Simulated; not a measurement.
A starting guess for Ga$_{2}$O$_{3}$:

```xyz
5
Lattice="3.2317 0.0000 0.0000 -1.6159 2.7987 0.0000 0.0000 0.0000 5.0355" Properties=species:S:1:pos:R:3 pbc="T T T"
Ga     0.0000     1.8658     1.2423
Ga     1.6159     0.9329     3.7932
O      0.0000     0.0000     0.0000
O      0.0000     1.8658     3.2580
O      1.6159     0.9329     1.7775
```

Q: What pressure and largest force component does PBEsol (plane waves, PAW) find here?

A: 10.0 GPa and 1.30 eV/Å.

Q: Cell and atoms are relaxed under the start's symmetry. What changes?

A: The volume grows by 18.6 % and the energy changes by -255 meV/atom; space group P-3m1. Structure at the end of this first relaxation, on a 9×9×5 k-mesh:
```xyz
5
Lattice="2.9935 0.0000 0.0000 -1.4967 2.5924 0.0000 0.0000 0.0000 6.9596" Properties=species:S:1:pos:R:3 pbc="T T T"
Ga     0.0000     1.7283     1.3948
Ga     1.4967     0.8641     5.5648
O      0.0000     0.0000     0.0000
O      0.0000     1.7283     4.8341
O      1.4967     0.8641     2.1254
```

The cell is a constructed one: a structure type filled with these elements; neither database checked (COD, Materials Project) lists it. It is not the phase usual at ambient conditions (β-Ga$_{2}$O$_{3}$, space group No. 12). Symmetry was held in the PBEsol (later HSE06) relaxation; its stability against distortions is not shown here.

Potentials: the later of the program's two PAW sets.
